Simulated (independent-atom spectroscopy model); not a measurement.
## Microprobe k-ratios of Na₈MgCo₂O₈

Material: Na₈MgCo₂O₈, density 2.842 g/cm³ (from a DFT-relaxed cell). Simulated microprobe data: single-scattering Monte Carlo (8000 tracks, Dirac elastic cross sections, Joy-Luo stopping), k-ratios against notional pure-element standards, absorption on the way out, no fluorescence or Coster-Kronig feeding. H to Be give no line. Absorption of lines under 1 keV comes from tables that are poor there, so their k-ratios are uncertain by tens of per cent; lines near an edge of the matrix are ill-defined too.

Beam 20 keV at normal incidence, take-off angle 40°.

```tsv
line	mass share (%)	k-ratio	k / mass fraction	escaping fraction	mean depth (nm)
Na Kα	40.5	0.137	0.34	0.25	1100
Mg Kα	5.4	0.0161	0.30	0.23	1100
Co Kα	26.0	0.226	0.87	0.98	850
O Kα	28.2	0.183	0.65	0.31	1200
```

Run: 0.83 s of CPU time on 1 thread of Intel(R) Xeon(R) Processor @ 2.60GHz (shared host), peak memory 0.87 GiB. The time includes the standards where they had not yet been cached.
